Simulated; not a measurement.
Ge2Sb2Te5:
```yaml
crystal:
  lattice:
    - [4.17714, 0.00000, 0.00000]
    - [-2.08857, 3.61751, 0.00000]
    - [0.00000, 0.00000, 16.88213]
  atoms:
    - { symbol: Ge, position: [0.00000, 0.00000, 0.33908] }
    - { symbol: Ge, position: [0.00000, 0.00000, 0.66092] }
    - { symbol: Sb, position: [0.33333, 0.66667, 0.11729] }
    - { symbol: Sb, position: [0.66667, 0.33333, 0.88271] }
    - { symbol: Te, position: [0.00000, 0.00000, 0.00000] }
    - { symbol: Te, position: [0.33333, 0.66667, 0.77959] }
    - { symbol: Te, position: [0.66667, 0.33333, 0.22041] }
    - { symbol: Te, position: [0.33333, 0.66667, 0.42218] }
    - { symbol: Te, position: [0.66667, 0.33333, 0.57782] }
```

This is the Petrov stacking (Te-Ge-Te-Sb-Te-Sb-Te-Ge-Te, with Ge nearest the gap between layers), not the more stable Kooi–De Hosson stacking, in which Ge and Sb are swapped; the bands near the Fermi level depend on this order. Relaxed with LDA. Special points in fractions of this cell's reciprocal vectors: Γ (0.000, 0.000, 0.000); M (0.500, 0.000, 0.000); K (0.333, 0.333, 0.000); A (0.000, 0.000, 0.500); L (0.500, 0.000, 0.500); H (0.333, 0.333, 0.500).

Task: List the band energies nearest the Fermi level at these points for LDA in a plane-wave PAW code.

Result: In eV from the Fermi level; about four levels below and three above (degenerate sets whole), none deeper than 8.9 eV; points with the same levels are listed once.

```
k                    below           above
-  -----------------------  --------------
Γ  -1.04 -0.14 -0.06 -0.06  0.55 0.93 0.93
M  -2.06 -1.98 -1.25 -1.14  0.17 0.56 0.59
K  -2.65 -1.20 -1.20 -0.80  0.53 0.53 0.63
A  -1.59 -1.59 -0.97 -0.15  0.01 0.01 0.58
L  -2.13 -1.74 -0.49 -0.05  0.32 1.02 1.61
H  -1.83 -1.83 -1.83 -1.64  1.11 1.11 1.34
```

Space group P-3m1. The cell was relaxed with LDA under the symmetry of its start. A crystal of weakly bound layers computed without a dispersion correction: the cell and the soft elastic constants depend strongly on that. A small band overlap can be real or an error of a semilocal functional. Spin–orbit coupling is left out wherever it is not named.

Potentials: the later of the program's two PAW sets.
